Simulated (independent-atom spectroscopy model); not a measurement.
## TaV₂: ion backscattering

Material: TaV₂, density 10.236 g/cm³ (from a cell in the Crystallography Open Database). Simulated ion backscattering from a thin film (Rutherford cross sections with L'Ecuyer screening, mean atomic weights, no energy loss or resonances); ideal resolution, and atoms about as light as the ion give no peak.

Conditions: 1 MeV ⁴He ions, scattering angle 170°.

```
energy (keV)  assignment  relative intensity  kinematic factor  cross section (b/sr)
         732           V                20.1            0.7316                  2.73
         916          Ta               100.0            0.9159                  27.2
```

Problem. How do the shares of the listed intensity compare with the atomic fractions?

Solution. Ta: 83.3 % of the intensity, 33.3 % of the atoms; V: 16.7 % of the intensity, 66.7 % of the atoms. The Rutherford cross section grows roughly as Z².
